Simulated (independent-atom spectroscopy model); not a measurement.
YbGe₂Ru₂: neutron scattering length density

Material: YbGe₂Ru₂, density 10.02 g/cm³ (from a cell in the Crystallography Open Database). Computed from tabulated neutron scattering lengths and cross sections; absorption goes as the wavelength, and magnetic scattering is left out.

Wavelength 1.798 Å.

```
Scattering length density                                : 4.97 × 10⁻⁶ Å⁻²
Critical q                                               : 0.0158 Å⁻¹
Absorption coefficient                                   : 0.514 cm⁻¹
Incoherent coefficient                                   : 0.0598 cm⁻¹
N × coherent cross section (no crystal structure)        : 0.565 cm⁻¹
1/e length, absorption and incoherent                    : 17.4 mm
X-ray scattering length density at Cu Kα (rₑNΣf₁, Henke) : 69.5 × 10⁻⁶ Å⁻²
```
